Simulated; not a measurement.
In LDA in a plane-wave PAW code, Be$_{5}$Au in the cubic phase (F-43m; Be on 16e, Be on 4c, Au on 4a) relaxes to a = 6.010 Å. Against the elements it lies at -0.13 eV/atom, with no fitted shifts.

Electronic character: metallic (no gap).

An equation-of-state fit gives a bulk modulus of 156 GPa. The relaxed-ion elastic constants in GPa are C11 = 348, C12 = 59.1, C44 = 125. The elastic constants imply a Debye temperature near 665 K. The highest mode at Γ lies at 103.1 meV.

The first step of the workflow began from a Materials Project structure, measured or hypothetical; the Crystallography Open Database files this formula in space group No. 216, but the cells were not matched. Its standing as an ambient phase is unchecked. The cell was relaxed with LDA under the symmetry of its start; its stability against distortions is not shown here. As this level gives no gap, shear constants depend on the k-mesh and smearing (Fermi–Dirac, 0.1 eV here). The references are the lowest solids computed at this level, not always the standard phases. Spin–orbit coupling is left out wherever it is not named.

Potentials: the later of the program's two PAW sets.
